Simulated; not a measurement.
Consider the following.

Mo$_{3}$Ir:
```cif
data_IrMo3
_chemical_formula_sum 'Mo3 Ir1'
_space_group_name_H-M_alt 'Pm-3m'
_space_group_IT_number 221
_space_group_name_Hall '-P 4 2 3'
_cell_length_a 3.91395
_cell_length_b 3.91395
_cell_length_c 3.91395
_cell_angle_alpha 90.000
_cell_angle_beta 90.000
_cell_angle_gamma 90.000
loop_
_atom_site_label
_atom_site_type_symbol
_atom_site_symmetry_multiplicity
_atom_site_Wyckoff_symbol
_atom_site_fract_x
_atom_site_fract_y
_atom_site_fract_z
_atom_site_occupancy
Mo1 Mo 3 c 0.00000 0.50000 0.50000 1
Ir1 Ir 1 a 0.00000 0.00000 0.00000 1
```

This is the PBEsol-relaxed structure.

**Question.** All from PBEsol in a plane-wave PAW code, unless another level is named. Give the formation energy from the elements (no fitted shifts).

**Answer.** -0.013 eV/atom.

**Question.** And the density of states at the Fermi level?

**Answer.** 1.0 states/eV per atom (mean over ±0.08 eV).

**Question.** And the gap with spin–orbit coupling?

**Answer.** none (metallic).

A made-up cell: these elements were put on the sites of a structure type; neither database checked (COD, Materials Project) lists it. Whether it is the stable phase at ambient conditions was not checked. The cell was relaxed with PBEsol under the symmetry of its start; of distortions, only those at the zone centre were tested. The run is not spin-polarised. The references are the lowest solids computed at this level, not always the standard phases. Spin–orbit coupling is left out wherever it is not named.

Potentials: the earlier of the program's two PAW sets. The files were generated under PBE; for other functionals the program regenerates the frozen cores, and for LDA and PBEsol the local potential too.
